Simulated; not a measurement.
An input:

Input:
```yaml
crystal:
  lattice:
    - [8.0981712765, 0.0, 0.0]
    - [-4.0490856382, 7.0132220496, 0.0]
    - [0.0, 0.0, 5.7486706492]
  atoms:
    - { symbol: Zr, position: [0.3333333333, 0.6666666667, 0.5] }
    - { symbol: Zr, position: [0.6666666667, 0.3333333333, 0.5] }
    - { symbol: Zr, position: [0.6666666667, 0.3333333333, 0.0] }
    - { symbol: Zr, position: [0.3333333333, 0.6666666667, 0.0] }
    - { symbol: Zr, position: [0.7570355191, 0.0, 0.25] }
    - { symbol: Zr, position: [0.2429644809, 0.0, 0.75] }
    - { symbol: Zr, position: [0.7570355191, 0.7570355191, 0.75] }
    - { symbol: Zr, position: [0.2429644809, 0.2429644809, 0.25] }
    - { symbol: Zr, position: [0.0, 0.7570355191, 0.25] }
    - { symbol: Zr, position: [0.0, 0.2429644809, 0.75] }
    - { symbol: Ga, position: [0.3918838322, 0.0, 0.25] }
    - { symbol: Ga, position: [0.6081161678, 0.0, 0.75] }
    - { symbol: Ga, position: [0.3918838322, 0.3918838322, 0.75] }
    - { symbol: Ga, position: [0.6081161678, 0.6081161678, 0.25] }
    - { symbol: Ga, position: [0.0, 0.3918838322, 0.25] }
    - { symbol: Ga, position: [0.0, 0.6081161678, 0.75] }
kpoints:
  mp_grid: { grid: [6, 6, 7] }
hamiltonian:
  xc: r2scan
  pseudopotentials: { kind: paw }
scf:
  occupations: { method: gaussian, width: 0.1 }
relax:
  f_tol: 0.01
  max_steps: 60
  cell: { stress_tol: 0.008 }
output: { eigenvalues: true }
```

**Question.** How many symmetry operations and irreducible k-points will the run report?

**Answer.** 24 operations, 28 of 252 k-points.

**Question.** With a cutoff of 500 eV, how many plane waves at Γ?

**Answer.** 8283.

It took around 9 core-minutes (rough) on shared server cores.

Space group P6_3/mcm. The workflow started from a Materials Project entry (that database holds measured and hypothetical structures alike); the Crystallography Open Database copy checked does not list it. Whether it is the stable phase at ambient conditions was not checked. The r²SCAN relaxation kept the symmetry of its start; its stability against distortions is not shown here. No spin polarisation was allowed.

Potentials: the later of the program's two PAW sets.

The program is a plane-wave DFT code.
